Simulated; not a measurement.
CaO:
```cif
data_Ca4O4
_chemical_formula_sum 'Ca4 O4'
_space_group_name_H-M_alt 'Fm-3m'
_space_group_IT_number 225
_space_group_name_Hall '-F 4 2 3'
_cell_length_a 4.83091
_cell_length_b 4.83091
_cell_length_c 4.83091
_cell_angle_alpha 90.000
_cell_angle_beta 90.000
_cell_angle_gamma 90.000
loop_
_atom_site_label
_atom_site_type_symbol
_atom_site_symmetry_multiplicity
_atom_site_Wyckoff_symbol
_atom_site_fract_x
_atom_site_fract_y
_atom_site_fract_z
_atom_site_occupancy
Ca1 Ca 4 a 0.00000 0.00000 0.00000 1
O1 O 4 b 0.50000 0.50000 0.50000 1
```
(The calculation used a cell of 2 atoms; values per cell refer to that cell.)

This is the PBE-relaxed structure.

Q: All from PBE in a plane-wave PAW code, unless another level is named. Predict the electronic dielectric constant ε∞ (DFPT).

A: 3.79.

Q: Give the Bader charges.

A: Ca +1.48, O -1.48 e.

Q: Give the static dielectric constant ε0 (ions relaxed, cell fixed).

A: 16.7.

Q: Predict the Born charges (a third of the trace).

A: Ca +2.35, O -2.35 e.

Symmetry was held in the PBE relaxation; phonons on a q-mesh show no instability.

Potentials: the later of the program's two PAW sets.
